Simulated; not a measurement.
Starting cell, hypothetical MoTe2 (fluorite type, space group Fm-3m):

```xyz
6
Lattice="0.0000 6.5608 6.5608 3.2804 3.2804 6.5608 3.2804 3.2804 0.0000" Properties=species:S:1:pos:R:3 pbc="T T T"
Mo     0.0000     0.0000     0.0000
Mo     3.2804     6.5608     3.2804
Te     1.6402     1.6402     1.6402
Te     1.6402     4.9206     4.9206
Te     4.9206    11.4813    11.4813
Te     4.9206     8.2009     8.2009
```

The atoms are displaced by Q × the pattern below (from a DFPT mode at X = (0.5, 0.5, 0.0), largest move 1; Q in Å), at fixed cell. (q is in reciprocal vectors of the primitive cell; the cell shown is doubled to hold the pattern.)

| atom | x | y | z |
|---|---|---|---|
| Te3 | 0.000 | 0.000 | 1.000 |
| Te4 | 0.000 | 0.000 | -1.000 |
| Te5 | 0.000 | 0.000 | 1.000 |
| Te6 | 0.000 | 0.000 | -1.000 |

Atoms not listed stay in place.

The numbers are results of PBEsol (plane waves to 420 eV, PAW, scalar-relativistic), not measurements. k mesh 12×12×12 (Γ-centred), Fermi-Dirac smearing 0.05 eV. The energy includes the smearing's −TS. With partly filled bands, energies and forces of such displacements shift with the k mesh and the smearing. MoTe2 is run without spin polarisation. MoTe2 was placed on the fluorite prototype; in this space group it isn't among the measured cells at hand, so it is a hypothetical phase, unless it forms under other conditions. MoTe2 was relaxed with its symmetry unable to fall. Spin-orbit coupling is left out, though Te is heavy. ΔE is measured from the undisplaced structure. The last digit holds for this mesh only.

| Q (Å) | ΔE (meV/cell) |
|---|---|
| -0.1760 | 5.21 |
| -0.1467 | -4.04 |
| -0.1173 | -6.86 |
| -0.0880 | -5.68 |
| -0.0587 | withheld |
| -0.0293 | -0.78 |
| 0.0000 | 0.00 |
| 0.0293 | -0.78 |
| 0.0587 | withheld |
| 0.0880 | -5.68 |
| 0.1173 | -6.86 |
| 0.1467 | -4.04 |
| 0.1760 | 5.21 |

Problem. Fit an even polynomial form (powers 2, 4, 6) to the given rows and predict ΔE at Q = 0.0587.

Solution. Least squares on the 11 given rows: ΔE = (-1058)·Q² + (42080)·Q⁴ + (-80390)·Q⁶, in meV/cell with Q in Å; root-mean-square residual 0.053 meV/cell. At 0.0587 the fit gives -3.15 meV/cell; the calculation gives -2.99 meV/cell, so the interpolation is off by -0.16 (-5.4 %). The quadratic term alone would give -3.65 meV/cell: it is negative, as the undisplaced cell is unstable along this move.

(For displaced atoms, the force is minus the slope of the energy, and its curvature is a force constant, which sets phonon frequencies.)
